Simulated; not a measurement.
**CsLaS₂ in 5 trial structures**

CsLaS₂ was placed in 5 structures, taken from a database of computed structures, borrowed from other compounds or built from prototypes, and relaxed with PBEsol and then r2SCAN+rVV10, symmetry kept. Energies are static, from a final single point; gaps are the least over its mesh and special points. Computed values for non-magnetic cells; some structures come from databases, others from prototypes and may be hypothetical.

```json
{"start": "InAgSe2 type (No. 160)", "ends in": "R3m", "volume (Å³/atom)": "42.86", "energy, r2SCAN+rVV10 (meV/atom)": "455", "gap, r2SCAN+rVV10 (eV)": "2.53", "shaken (PBEsol)": "falls 396 meV"}
{"start": "database cell R-3m (4 atoms)", "ends in": "R-3m", "volume (Å³/atom)": "32.31", "energy, r2SCAN+rVV10 (meV/atom)": "0", "gap, r2SCAN+rVV10 (eV)": "2.76", "shaken (PBEsol)": "returns (8 atoms)"}
{"start": "CaCeN2 type (No. 123)", "ends in": "P4/mmm", "volume (Å³/atom)": "31.53", "energy, r2SCAN+rVV10 (meV/atom)": "554", "gap, r2SCAN+rVV10 (eV)": "0.25", "shaken (PBEsol)": "falls 360 meV"}
{"start": "MgZrN2 type (No. 141)", "ends in": "I4_1/amd", "volume (Å³/atom)": "32.38", "energy, r2SCAN+rVV10 (meV/atom)": "253", "gap, r2SCAN+rVV10 (eV)": "1.92", "shaken (PBEsol)": "falls 85 meV"}
{"start": "GaCuS2 type (No. 122)", "ends in": "I-42d", "volume (Å³/atom)": "38.10", "energy, r2SCAN+rVV10 (meV/atom)": "274", "gap, r2SCAN+rVV10 (eV)": "3.11", "shaken (PBEsol)": "falls 93 meV"}
```
Energies count from the lowest cell; the last column tells what a randomly displaced small cell does when relaxed without symmetry, which tests only the distortions that fit it.

Of the symmetric cells the lowest is the one started from database cell R-3m (4 atoms), which ends in R-3m (No. 166), 253 meV an atom below the next (MgZrN2 type (No. 141)). With PBEsol some shaken cells land within 15 meV an atom of the lowest symmetric one. Other structures, not tried here, could lie lower.

The falls are PBEsol's, in meV an atom on the shaken cell's own mesh; a cell that falls isn't a minimum, and its place in the table may change once it distorts.

The cells in order of energy (the first three):
- database cell R-3m (4 atoms): R-3m, 32.31 Å³ an atom. Cs is surrounded by 6 S at 3.52 Å; La is surrounded by 6 S at 2.92 Å; S is surrounded by 3 La at 2.92 Å and 3 Cs at 3.52 Å.
- MgZrN2 type (No. 141): I4_1/amd, 32.38 Å³ an atom. Cs is surrounded by 6 S at 3.20–3.66 Å; La is surrounded by 6 S at 2.79–3.20 Å; S is surrounded by 3 La at 2.79–3.20 Å and 3 Cs at 3.20–3.66 Å.
- GaCuS2 type (No. 122): I-42d, 38.10 Å³ an atom. Cs has 4 S at 3.46 Å; La has 4 S at 2.74 Å; S has 2 La at 2.74 Å and 2 Cs at 3.46 Å.

The lowest symmetric cell:
```
Cs La S
1.0
     2.15526    1.24434    8.03186
    -2.15526    1.24434    8.03186
     0.00000   -2.48868    8.03186
Cs La S
1 1 2
Direct
  0.00000 0.00000 0.00000
  0.50000 0.50000 0.50000
  0.22974 0.22974 0.22974
  0.77026 0.77026 0.77026
```

Spin-orbit coupling is left out.

Wall-clock times with 4 to 8 atoms in the input: r2SCAN+rVV10 single point (5 runs), 22 to 76 s each; r2SCAN+rVV10 relaxation (5 runs), 61 s to 3.6 min each; PBEsol relaxation (10 runs), 11 s to 6.6 min each. They ran on 2 to 4 threads of various AMD EPYC, Arm Neoverse and Intel Xeon processors. Launch command of the longest: `dft run input.yaml --threads 2 --pin off --max-ram 2211MiB --backend cpu --events-out ev --progress --plain --runs-dir out`. The times give a sense of scale, and aren't a controlled comparison. The hosts were shared, and the program was a development build.
